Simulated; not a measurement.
LaTeCl in space group P4/nmm (No. 129; La on 2c, Te on 2c, Cl on 2a) under volume change, plane-wave PAW r²SCAN, shape and atoms relaxed at each volume.

```json
[
 {"V (Å³/atom)": "26.240", "E − E(relaxed) (meV/atom)": "51.1", "P (GPa)": "6.86", "gap on the k-mesh (eV)": "0.66"},
 {"V (Å³/atom)": "27.105", "E − E(relaxed) (meV/atom)": "…", "P (GPa)": "…", "gap on the k-mesh (eV)": "…"},
 {"V (Å³/atom)": "27.970", "E − E(relaxed) (meV/atom)": "5.1", "P (GPa)": "1.93", "gap on the k-mesh (eV)": "0.88"},
 {"V (Å³/atom)": "28.835", "E − E(relaxed) (meV/atom)": "0.0", "P (GPa)": "0.00", "gap on the k-mesh (eV)": "0.98"},
 {"V (Å³/atom)": "29.700", "E − E(relaxed) (meV/atom)": "…", "P (GPa)": "…", "gap on the k-mesh (eV)": "…"},
 {"V (Å³/atom)": "30.565", "E − E(relaxed) (meV/atom)": "17.4", "P (GPa)": "-3.05", "gap on the k-mesh (eV)": "1.14"},
 {"V (Å³/atom)": "31.430", "E − E(relaxed) (meV/atom)": "37.2", "P (GPa)": "-4.25", "gap on the k-mesh (eV)": "1.21"}
]
```

**Question.** Fill in the missing entries.

**Answer.** 
- 29.700, E − E(relaxed) (meV/atom): 4.6
- 29.700, P (GPa): -1.65
- 29.700, gap on the k-mesh (eV): 1.06
- 27.105, E − E(relaxed) (meV/atom): 21.5
- 27.105, P (GPa): 4.20
- 27.105, gap on the k-mesh (eV): 0.78

**Question.** What does a third-order Birch–Murnaghan fit give for V₀, B₀ and B′?

**Answer.** V₀ = 28.83 Å³/atom, B₀ = 59.4 GPa, B′ = 4.3.

**Question.** How does the gap respond to pressure near equilibrium?

**Answer.** dE_g/d ln V ≈ 3.0 eV, so dE_g/dP = −(dE_g/d ln V)/B₀ ≈ -51 meV/GPa (for the gap sampled on this mesh).

The first step of the workflow began from a Materials Project structure, measured or hypothetical; the Crystallography Open Database copy checked does not list it. Its standing as an ambient phase is unchecked. The r²SCAN relaxation kept the symmetry of its start; whether a distortion lowers the energy is not shown. Spin–orbit coupling is left out wherever it is not named.

Potentials: the later of the program's two PAW sets.
